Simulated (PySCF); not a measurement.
A molecule has these computed properties:

- mean static polarisability (PBE/def2-TZVP, PySCF; gas phase, geometry TPSSh-D3(BJ)/def2-SVP): 58.4 bohr³
- mean static polarisability (B3LYP/def2-TZVP, PySCF; gas phase, geometry TPSSh-D3(BJ)/def2-SVP): 56.7 bohr³
- highest occupied level (B3LYP/def2-TZVP, PySCF; gas phase, geometry TPSSh-D3(BJ)/def2-SVP): -7.17 eV
- highest occupied level (PBE/def2-TZVP, PySCF; gas phase, geometry TPSSh-D3(BJ)/def2-SVP): -6.14 eV
- orbital gap (B3LYP/def2-TZVP, PySCF; gas phase, geometry TPSSh-D3(BJ)/def2-SVP): 5.40 eV
- dipole moment (B3LYP/def2-TZVP, PySCF; gas phase, geometry TPSSh-D3(BJ)/def2-SVP): 3.16 D
- orbital gap (PBE/def2-TZVP, PySCF; gas phase, geometry TPSSh-D3(BJ)/def2-SVP): 3.70 eV
- dipole moment (PBE/def2-TZVP, PySCF; gas phase, geometry TPSSh-D3(BJ)/def2-SVP): 3.11 D

To which candidate do these values belong?
A. C4H4O3 (SMILES C=C1OCOC1=O)
B. C3H6OS (SMILES C[C@@H]1OCS1)
C. CH3Cl2OSb (SMILES C[O][Sb]([Cl])[Cl])
D. C2H5Cl3Sn (SMILES C[CH2][Sn]([Cl])([Cl])[Cl])

A, C4H4O3 (SMILES C=C1OCOC1=O). The others differ: C2H5Cl3Sn (SMILES C[CH2][Sn]([Cl])([Cl])[Cl]) has highest occupied level -7.51 eV (PBE/def2-TZVP, PySCF; gas phase, geometry B3LYP-D3(BJ)/def2-SVP) and orbital gap 4.23 eV (PBE/def2-TZVP, PySCF; gas phase, geometry B3LYP-D3(BJ)/def2-SVP); C3H6OS (SMILES C[C@@H]1OCS1) has dipole moment 0.43 D (PBE/def2-TZVP, PySCF; gas phase, geometry PBE0-D3(BJ)/def2-SVP) and highest occupied level -5.30 eV (PBE/def2-TZVP, PySCF; gas phase, geometry PBE0-D3(BJ)/def2-SVP); CH3Cl2OSb (SMILES C[O][Sb]([Cl])[Cl]) has orbital gap 4.35 eV (PBE/def2-TZVP, PySCF; gas phase, geometry B3LYP-D3(BJ)/def2-SVP) and highest occupied level -8.24 eV (B3LYP/def2-TZVP, PySCF; gas phase, geometry B3LYP-D3(BJ)/def2-SVP).
